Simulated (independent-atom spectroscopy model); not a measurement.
Model calculation of the angle-resolved photoelectron peak ratio of a uniform film on a substrate, with effective attenuation lengths from TPP-2M inelastic mean free paths (nominal band gaps) corrected for elastic scattering by the single-scattering albedo, Dirac-Hartree-Slater cross sections, magic-angle geometry in the dipole approximation. Angles are from the surface normal. Film Zr (5.86 g/cm³) on SiO₂ (2.2 g/cm³), photon energy 1486.7 eV, peaks Zr 3p3/2 (film) and O 1s (substrate).

Attenuation lengths: 2.06 nm for the film peak in the film, 1.75 nm for the substrate peak in the film and 2.59 nm in the substrate.

Q: The model is R = R∞·[1 − exp(−d/(L_f cos θ))]/exp(−d/(L_s cos θ)), with L_f and L_s the lengths of the film and substrate peaks in the film, and R∞ = 1.228 the ratio of the two bulk signals. How thick is the film?

```csv
emission angle (°),film/substrate ratio
0,0.213
10,0.216
20,0.228
30,0.250
40,0.287
45,0.314
50,0.351
55,0.402
```

A: d = 0.32 nm. At normal emission 1 − exp(−d/L_f) = 0.144 and exp(−d/L_s) = 0.833, which gives R ≈ 0.213.
